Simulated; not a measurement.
NiO: a scan of SCF settings

System: NiO, an experimental structure (space group Fm-3m); the cell holds 2 atoms. Source: COD entry 4320505; the sample's temperature and pressure aren't taken into account, and it need not be the stable phase.

```
CELL_PARAMETERS angstrom
0.00000 2.10048 2.10048
2.10048 0.00000 2.10048
2.10048 2.10048 0.00000
ATOMIC_POSITIONS crystal
Ni 0.00000 0.00000 0.00000
O 0.50000 0.50000 0.50000
```

Site labels below count the atoms in this order, from 1.

Method: development build ahead of 0.2.0, DFT, LDA+U, PAW, plane waves, scalar-relativistic.

- Hubbard term (Dudarev form): U − J = 6.2 eV on Ni d, on Löwdin-orthonormalised all-electron atomic orbitals
- Plane-wave cutoff: 420 eV
- k-point mesh: 8×8×8 (Γ-centred)
- Occupations: Fermi–Dirac smearing, 0.1 eV
- Spin: collinear, starting moments Ni1 2.00 μB

The total moment includes the space between the atomic spheres.

The starting density is a sum of atomic densities. β is the mixing step of the charge; the magnetisation has a step of its own, which the program sets unless it is named.

A static U favours moments and orbital order; the result depends on U and need not be the measured state. With one magnetic atom in the cell its copies can only be parallel; orders in a larger cell may lie lower. Only one magnetic start was run, with no search, so the state need not be the lowest.

The run was started with:
```sh
dft run input.yaml --threads 2 --pin off --max-ram 5120MiB --backend cpu --events-out ev --progress --plain --runs-dir out
```

Machine: 2 threads of Intel(R) Xeon(R) 6975P-C (Granite Rapids) (shared host).

Each row changes the named settings. The search for lower states is off throughout, and rows that name a mixer don't switch to direct minimisation unless they say so. “A, then B” is a new run with the settings A changed by B. Counts include iterations that the program adds to test a close or to solve more bands, and some failed runs stop two short of their limit.

```tsv
settings	iteration limit	outcome	wall time (s)	result against the default run
default SCF settings	default	converged in 12 iterations	3.2	reference
Broyden, β 2.0, history 8	100	input refused	0.03	invalid value for `scf.mixing.beta`: must be finite and in (0, 1]; got 2
Broyden, β 2.0, history 8, then β lowered to 0.5	100	converged in 14 iterations	1.3	the same free energy
direct minimisation	150	converged in 14 iterations	2.2	the same free energy
1 band beyond the filled ones	100	converged in 12 iterations	1.1	the same free energy
Gaussian smearing, width 0.15 eV	100	converged in 12 iterations	1.1	free energy unchanged, zero-width estimate unchanged
density-residual threshold 1e-4 eV	default	converged in 11 iterations	0.98	the same free energy, the program's other tests kept it going past the loose threshold
Broyden, β 0.3, history 2, no preconditioner	100	converged in 15 iterations	1.3	the same free energy
cutoff 180 eV	100	converged in 22 iterations	1	free energy shifted by +20540 meV/atom, so these numbers say nothing of the material, pressure -19.8 GPa against -8.8, moments Ni1 0.15 μB against Ni1 1.69, O2 0.24
one k-point (Gamma), no switch to direct minimisation	100	converged in 19 iterations	0.53	free energy shifted by +4026 meV/atom, pressure 6.5 GPa against -8.8, moments Ni1 1.21, O2 0.62 μB against Ni1 1.69, O2 0.24
Fermi–Dirac width 0.001 eV, no switch to direct minimisation	100	converged in 11 iterations	1.1	free energy unchanged, zero-width estimate unchanged
```

With the default settings (MSR1 mixing, preconditioner none) the run converges, spin-polarised, site moments Ni1 1.69, O2 0.24 μB, total 2.00 μB per cell, a gap of 1.60 eV on the k-mesh. 1 of 11 runs gave no result.
